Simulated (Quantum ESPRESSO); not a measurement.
LiNbF$_{6}$, space group R-3 (No. 148):

```
LiNbF6
1.0
    2.55732     1.47647     4.55700
   -2.55732     1.47647     4.55700
    0.00000    -2.95293     4.55700
Li Nb F
1 1 6
Cartesian
  0.00000   0.00000   6.83550
  0.00000   0.00000   0.00000
 -1.59857   0.22781   5.67323
  1.59857  -0.22781   7.99778
  0.60199  -1.49831   5.67323
 -0.60199   1.49831   7.99778
  0.99658   1.27050   5.67323
 -0.99658  -1.27050   7.99778
```
The geometry is a computed Materials Project entry, not a measured one. It is LiNbF6 in R-3; whether this form has been observed was not checked. Stability against distortions was not tested. Forces on the atoms reach 0.43 eV/Å at this level. The run has no spin polarisation.

```tsv
site	Wyckoff letter	site symmetry
Li	b	-3
Nb	a	-3
F	f	1
```

Cores are frozen. Against all-electron runs on small test molecules, this scheme's |Vzz| missed by −6 to +4 % (−29 % in KF) on F. Nb had no test against all-electron runs.

Q: Where does symmetry force the field gradient to vanish or to be axial, and what does a PBE PAW density (pw.x of a modified build of Quantum ESPRESSO, JTH datasets) with the all-electron reconstruction of Petrilli and co-workers give?

A: 
```csv
site,by symmetry,Vzz (a.u.),η_Q
Li,"axial, η = 0 (an axis of order 3 or more)",under 0.02,–
Nb,"axial, η = 0 (an axis of order 3 or more)",-0.052,0.00
F,η is free,0.492,0.10
```
